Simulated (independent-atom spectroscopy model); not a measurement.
**Data sheet for Na₂In from an independent-atom model**

Density 3.049 g/cm³ (from a DFT-relaxed cell); formula mass 161 g/mol; mass fractions Na 28.6 %, In 71.4 %.

**Electron mean free paths.** Calculated: TPP-2M for λ, Dirac partial waves of free atoms for elastic scattering, and the effective attenuation length L = λ(1 − 0.738 ω), ω being the single-scattering albedo. The TPP-2M gap parameter is set to 0, which shortens the paths if the solid is an insulator. Both formulas are extrapolated above 2 keV.

TPP-2M valence count per formula unit: 5; free-electron plasmon energy 8.9 eV.

| energy (eV) | inelastic λ (nm) | elastic (nm) | transport (nm) | albedo | attenuation length (nm) |
| --- | --- | --- | --- | --- | --- |
| 100 | 0.683 | 0.642 | 1.36 | 0.334 | 0.514 |
| 500 | 1.92 | 1.42 | 5.42 | 0.262 | 1.55 |
| 660 | 2.36 | 1.66 | 7.31 | 0.244 | 1.94 |
| 903 | 3.01 | 1.99 | 10.5 | 0.222 | 2.51 |
| 1400 | 4.25 | 2.58 | 18.2 | 0.189 | 3.65 |
| 2000 | 5.66 | 3.21 | 29.3 | 0.162 | 4.98 |
| 5000 | 12.1 | 5.80 | 109 | 0.099 | 11.2 |
| 8000 | 18.0 | 8.02 | 225 | 0.074 | 17.0 |

**Photon attenuation.** Calculated by the mixture rule from the Elam, Ravel and Sieber tables (narrow beam).

| hν (keV) | μ/ρ (cm²/g) | half-value layer (mm) | photo (%) | coherent (%) | incoherent (%) |
| --- | --- | --- | --- | --- | --- |
| 6.8 | 274.9 | 0.00827 | 98.9 | 1.0 | 0.0 |
| 8.048 | 176.5 | 0.0129 | 98.6 | 1.4 | 0.0 |
| 10 | 98.79 | 0.0230 | 97.9 | 2.0 | 0.1 |
| 20 | 15.18 | 0.150 | 93.3 | 6.0 | 0.7 |
| 65.6 | 3.599 | 0.632 | 92.4 | 4.2 | 3.5 |
| 122.1 | 0.7307 | 3.11 | 77.1 | 6.9 | 16.0 |
| 150 | 0.4577 | 4.97 | 67.9 | 7.6 | 24.5 |
| 300 | 0.1447 | 15.7 | 29.7 | 6.6 | 63.7 |
| 305 | 0.1419 | 16.0 | 29.0 | 6.5 | 64.5 |
| 356 | 0.1205 | 18.9 | 22.3 | 5.7 | 72.0 |

**Photoelectron survey.** Simulated without chemical shifts from Dirac-Slater cross sections, dipole angular factors and TPP-2M paths; analyser transmission is flat. The TPP-2M gap parameter is set to 0, which shortens the paths if the solid is an insulator. At this photon energy non-dipole terms are ignored and TPP-2M is extrapolated. Listed are full shells bound by more than 14 eV, with kinetic energy above 150 eV and area above 1 % of the strongest (a doublet is listed only if both partners pass the cuts on binding and kinetic energy, and then whole if its stronger partner passes 1 %); Auger lines and the 2s levels of N, O and F are left out, and shallow levels are bands in real solids.

Conditions: photon energy 5414.7 eV, 60° between source and analyser.

| binding energy (eV) | assignment | relative intensity |
| --- | --- | --- |
| 16.9 | In 4d5/2 | 1.6 |
| 17.7 | In 4d3/2 | 1.2 |
| 63.5 | Na 2s | 1.9 |
| 73.5 | In 4p | 9.7 |
| 122.9 | In 4s | 4.6 |
| 443.9 | In 3d5/2 | 12.2 |
| 451.4 | In 3d3/2 | 8.7 |
| 665.3 | In 3p3/2 | 33.1 |
| 703.2 | In 3p1/2 | 18.2 |
| 827.2 | In 3s | 20.0 |
| 1070.8 | Na 1s | 29.2 |
| 3730.0 | In 2p3/2 | 100.0 |
| 3938.0 | In 2p1/2 | 50.0 |
| 4238.0 | In 2s | 30.5 |

**X-ray fluorescence.** Simulated primary fluorescence of a thick homogeneous sample (Sherman equation, xraylib cascade cross sections); no secondary enhancement or detector response. Only a fixed set of main lines is modelled (Kα, Kβ; from Sc Lℓ, Lη, Lα, Lβ1-4,6,15, Lγ1-3; from Gd Mα and Mβ, which are rough), and Siegbahn partners within 80 eV are merged at their weighted mean. Lines under 1 keV or 0.3 % are left out.

Conditions: 17.479 keV photons, incidence 45°, take-off 45° from the surface.

| energy (keV) | assignment | relative intensity | depth (μm) |
| --- | --- | --- | --- |
| 2.905 | In Lℓ | 2.8 | 3.7 |
| 3.112 | In Lη | 1.0 | 4.4 |
| 3.286 | In Lα1,2 | 100.0 | 5.0 |
| 3.487 | In Lβ1 | 47.4 | 5.8 |
| 3.559 | In Lβ3,4 | 26.1 | 6.1 |
| 3.608 | In Lβ6 | 0.93 | 6.3 |
| 3.714 | In Lβ2,15 | 14.8 | 6.7 |
| 3.922 | In Lγ1 | 2.8 | 3.0 |
| 4.160 | In Lγ2,3 | 2.2 | 2.6 |

The depth is the 1/e sampling depth of each line in this geometry.
